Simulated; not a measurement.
## CsCl-type RaSn

Method: PBE, scalar-relativistic; no spin polarisation; PAW, 600 eV, Γ-centred 3×6×6 mesh, 0.05 eV Gaussian smearing; PAW files: the program's generated set soft_2.

```yaml
crystal:
  lattice:
    - [8.74363, 0.00000, 0.00000]
    - [0.00000, 4.37182, 0.00000]
    - [0.00000, 0.00000, 4.37182]
  atoms:
    - { symbol: Ra, position: [0.00000, 0.00000, 0.00000] }
    - { symbol: Sn, position: [0.25000, 0.50000, 0.50000] }
    - { symbol: Ra, position: [0.50000, 0.00000, 0.00000] }
    - { symbol: Sn, position: [0.75000, 0.50000, 0.50000] }
```

The structure was built from a prototype; whether the compound forms in it isn't claimed.

The cell above (space group Pm-3m at a tolerance of 0.05 Å) comes from a relaxation within its symmetry on a finer mesh. All atoms were then moved at random (spread 0.15 Å) and the cell was relaxed without symmetry at fixed volume.

Question: Does the structure survive?

Answer: It doesn't stay. The energy falls by 31.3 meV/atom and the symmetry goes from Pm-3m to Pmmm (No. 47, tolerance 0.05 Å). It stays metallic.

The relaxed cell:

```
CELL_PARAMETERS angstrom
7.94559 0.00356 -0.00238
0.00178 4.00491 0.00003
-0.00119 0.00003 5.25167
ATOMIC_POSITIONS crystal
Ra 0.00044 0.97916 0.99244
Sn 0.23702 0.47944 0.49184
Ra 0.50043 0.97895 0.99336
Sn 0.76386 0.48040 0.49123
```

Conventional cell at that tolerance: a = 4.00 Å, b = 5.25 Å, c = 7.95 Å, α = 90.00°, β = 90.00°, γ = 90.00°.

```tsv
step (a selection, trial steps included)	E − E(end) (meV/atom)
1	83.7
3	28.8
5	20.7
6	27.3
8	19.6
10	19.4
12	16.1
13	11.8
15	2.4
17	0.4
19	14.3
20	0.2
22	0.2
24	0.0
```

No spin–orbit coupling, a notable omission for heavy elements. The k-mesh is coarse, so small energy differences aren't converged.

Wall times with 4 atoms in the input, where recorded: PBE single point, 6.5 s; PBE fixed-volume relaxation, 11 min. They ran on 2 threads (processor not recorded). The times give a sense of scale, and aren't a controlled comparison. The program was a development build.
